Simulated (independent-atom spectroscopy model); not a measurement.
Simulated without chemical shifts from Dirac-Slater cross sections, dipole angular factors and TPP-2M paths; analyser transmission is flat. The TPP-2M gap parameter is set to 0, which shortens the paths if the solid is an insulator. At this photon energy non-dipole terms are ignored and TPP-2M is extrapolated. Listed are full shells bound by more than 14 eV, with kinetic energy above 150 eV and area above 1 % of the strongest (a doublet is listed only if both partners pass the cuts on binding and kinetic energy, and then whole if its stronger partner passes 1 %); Auger lines and the 2s levels of N, O and F are left out, and shallow levels are bands in real solids. Conditions: photon energy 2984.3 eV, 54.7° between source and analyser; density 4.256 g/cm³.

Task: Every element of the compound shows at least one peak. Which elements are present, and in what ratio?

```
binding energy (eV)  relative intensity
               47.3                 4.2
               50.5                 2.2
               72.6                 3.6
               81.4                 2.5
              117.8                 9.8
              307.2                13.5
              311.9                 9.4
              496.5                23.6
              521.3                12.4
              628.1                11.1
             1559.0               100.0
```

In this model the signal per atom, relative to the largest, is 1.00 for the peak at 496.5, 0.943 for the peak at 1559.0.

Result: Al₉Rh₂. Assignments: 47.3 Rh 4p3/2, 50.5 Rh 4p1/2, 72.6 Al 2p, 81.4 Rh 4s, 117.8 Al 2s, 307.2 Rh 3d5/2, 311.9 Rh 3d3/2, 496.5 Rh 3p3/2, 521.3 Rh 3p1/2, 628.1 Rh 3s, 1559.0 Al 1s. Intensity over signal per atom gives Rh 23.6/1.00 ≈ 24, Al 100.0/0.943 ≈ 110, in the ratio 2 : 9.
